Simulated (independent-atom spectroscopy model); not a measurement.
X-ray reflectivity of ZrO₂ / GaAs

Calculated: specular X-ray reflectivity by Parratt recursion with Névot-Croce roughness and Henke factors; no beam divergence or background; θ is the grazing angle of incidence, not 2θ. Photon energy 8047.8 eV; layers from the top.

```csv
layer,density (g/cm³),thickness (nm),roughness of its top (nm)
ZrO₂,4.88,2.9,0.32
GaAs,5.32,substrate,0.64
```

```
θ (°)  log₁₀ R
  0.1    -0.01
 0.15    -0.02
  0.2    -0.03
 0.25    -0.04
  0.3    -0.11
 0.35    -0.91
  0.4    -1.34
 0.45    -1.65
  0.5    -1.90
 0.55    -2.11
  0.6    -2.30
 0.65    -2.47
  0.7    -2.62
 0.75    -2.76
  0.8    -2.88
 0.85    -3.00
  0.9    -3.11
 0.95    -3.22
    1    -3.31
 1.05    -3.41
  1.1    -3.50
 1.15    -3.58
  1.2    -3.67
 1.25    -3.75
  1.3    -3.83
 1.35    -3.91
  1.4    -3.99
 1.45    -4.06
  1.5    -4.14
 1.55    -4.21
  1.6    -4.28
 1.65    -4.35
  1.7    -4.42
 1.75    -4.49
  1.8    -4.56
 1.85    -4.63
  1.9    -4.69
 1.95    -4.76
    2    -4.82
 2.05    -4.88
  2.1    -4.94
 2.15    -5.00
  2.2    -5.06
 2.25    -5.12
  2.3    -5.18
 2.35    -5.24
  2.4    -5.30
 2.45    -5.35
  2.5    -5.41
 2.55    -5.47
  2.6    -5.52
 2.65    -5.58
  2.7    -5.63
 2.75    -5.69
  2.8    -5.75
 2.85    -5.80
  2.9    -5.86
 2.95    -5.92
    3    -5.97
 3.05    -6.03
```

The reflectivity stays below one half from 0.35° on. Away from its ends the grid shows no minima deeper than 0.02 in log₁₀ R, and log₁₀ R is -6.0 at 3.05°.
